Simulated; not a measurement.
BaF2:
```
BaF2
1.0
    4.31081     0.00000     0.00000
   -2.15540     3.73327     0.00000
    0.00000     0.00000     5.78989
Ba F
2 4
Cartesian
  0.00000   2.48885   1.44747
  2.15540   1.24442   4.34242
  0.00000   0.00000   2.89495
  0.00000   0.00000   0.00000
  2.15540   1.24442   1.44747
  0.00000   2.48885   4.34242
```

Relaxed with LDA.

Q: Give the optical modes at the zone centre with their infrared and Raman activity from DFPT, the unnamed program at the LDA level (PAW).

A: Transverse frequencies, without the LO–TO term; a row sums one degenerate level.

```
ω (cm⁻¹)  degeneracy  IR ((D/Å)²/amu)  Raman (Å⁴/amu)  activity  symmetry
--------  ----------  ---------------  --------------  --------  --------
21                 1             7.86               0        IR       A2u
81                 2             0.00            0.17     Raman       E2g
102                1             0.00               0    silent       B1g
136                2            19.50               0        IR       E1u
137                1             0.00               0    silent       B1g
138                2             0.00               0    silent       E2u
163                1             0.76               0        IR       A2u
277                1             0.00               0    silent       B2u
325                2             0.00             8.3     Raman       E2g
337                2             8.14               0        IR       E1u
```

Q: How high does the top mode go among those that the LO–TO term moves?

A: 419 cm⁻¹ for q along x, 419 cm⁻¹ for q along y, 275 cm⁻¹ for q along z.

Space group P6_3/mmc. The first step of the workflow began from a Materials Project structure, measured or hypothetical; the Crystallography Open Database copy checked does not list it. It is not the phase usual at ambient conditions (space group No. 225). The cell was relaxed with LDA under the symmetry of its start. At this level the phase is dynamically unstable (imaginary phonons). Scalar-relativistic: spin–orbit coupling is off unless named, which matters more the heavier the elements.

Potentials: the later of the program's two PAW sets.
